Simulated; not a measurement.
La (hcp (Mg type), space group No. 194) at seven volumes, LDA in a plane-wave PAW code, shape and atoms relaxed at each. One row is withheld.

| V (Å³/atom) | P (GPa) |
|---|---|
| 29.723 | ? |
| 30.702 | 1.70 |
| 31.682 | 0.79 |
| 32.662 | 0.00 |
| 33.642 | -0.76 |
| 34.622 | -1.49 |
| 35.602 | -2.18 |

### Question
Fit the shown pressures and predict the withheld one.

### Answer
Third-order Birch–Murnaghan: P = (3/2)B₀(x^(7/2) − x^(5/2))[1 + (3/4)(B′ − 4)(x − 1)] with x = (V₀/V)^(2/3). Least squares on the six rows gives V₀ = 32.658 Å³/atom, B₀ = 26.59 GPa, B′ = 1.06. At V = 29.723, x = 1.0648 and P = 2.59 GPa. The run itself gave 2.75 GPa.

Space group P6_3/mmc (hcp (Mg type)). The workflow started from an entry of the Crystallography Open Database (COD). Its sites differ from those of the usual phase in this space group: another stacking or structure type. The cell was relaxed with LDA under the symmetry of its start; its stability against distortions is not shown here. Spin–orbit coupling is left out wherever it is not named.

Potentials: the earlier of the program's two PAW sets. The files were generated under PBE; for other functionals the program regenerates the frozen cores, and for LDA and PBEsol the local potential too.
